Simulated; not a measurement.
ZnSe (zinc blende, F-43m) at seven volumes, DFT-PBE with PAW potentials, scaled uniformly. One row is withheld.

```json
[
 {"V (Å³/atom)": "21.430", "P (GPa)": "6.64", "gap on the k-mesh (eV)": "1.53"},
 {"V (Å³/atom)": "22.136", "P (GPa)": "4.05", "gap on the k-mesh (eV)": "1.40"},
 {"V (Å³/atom)": "22.843", "P (GPa)": "1.86", "gap on the k-mesh (eV)": "1.27"},
 {"V (Å³/atom)": "23.549", "P (GPa)": "0.01", "gap on the k-mesh (eV)": "1.15"},
 {"V (Å³/atom)": "24.256", "P (GPa)": "-1.56", "gap on the k-mesh (eV)": "1.04"},
 {"V (Å³/atom)": "24.962", "P (GPa)": "?", "gap on the k-mesh (eV)": "?"},
 {"V (Å³/atom)": "25.668", "P (GPa)": "-4.01", "gap on the k-mesh (eV)": "0.83"}
]
```

**Question.** Fit the shown pressures and predict the withheld one.

**Answer.** P = (3/2)B₀(x^(7/2) − x^(5/2))[1 + (3/4)(B′ − 4)(x − 1)] with x = (V₀/V)^(2/3). Least squares on the six rows gives V₀ = 23.553 Å³/atom, B₀ = 56.7 GPa, B′ = 4.55. At V = 24.962, x = 0.9620 and P = -2.89 GPa. The run itself gave -2.89 GPa.

**Question.** Do the same for the gap.

**Answer.** A parabola in y = ln(V/V₀) gives E_g = 1.15 + (-3.9)y + (2)y² eV; at y = 0.0581 that is 0.93 eV. The run gave 0.93 eV.

The PBE relaxation kept the symmetry of its start. Scalar-relativistic: spin–orbit coupling is off unless named, which matters more the heavier the elements.

Potentials: the earlier of the program's two PAW sets.
